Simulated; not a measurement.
A scan (energy against volume; even scaling of the relaxed cell, symmetry kept) gave these values. These are r2SCAN (plane waves to 500 eV, PAW, scalar-relativistic) values and carry that method's errors.

| Item | Value |
|---|---|
| Bulk modulus at fixed cell shape B₀ (third-order Birch-Murnaghan fit) | 39.6 GPa |
| Pressure derivative B₀′ (fit) | 3.9 |
| Equilibrium volume of the fit | 22.58 Å³/atom |

Problem. Of these crystals, all scanned alike, which one is it?
A) CdGeAs₂ (chalcopyrite)
B) Mg (hcp, Mg type)
C) Te (trigonal-Te type, space group P3_121)
D) NiSi (MnP type, space group Pnma)

Solution. B, Mg (hcp, Mg type). The others have, for the bulk modulus at fixed cell shape: NiSi 181 GPa, Te 19.8 GPa, CdGeAs2 61.3 GPa

All were relaxed with their symmetry unable to fall. NiSi is run without spin polarisation. Relaxed CdGeAs2 has the space group of a phase filed in the COD or a table of measured cells, and wasn't matched to it further. Spin-orbit coupling is left out. With the shape held, the modulus is that of even scaling; a crystal free to change shape is softer.

(A scan under strain: stresses follow from slopes of the energy per volume, elastic moduli from its curvatures.)
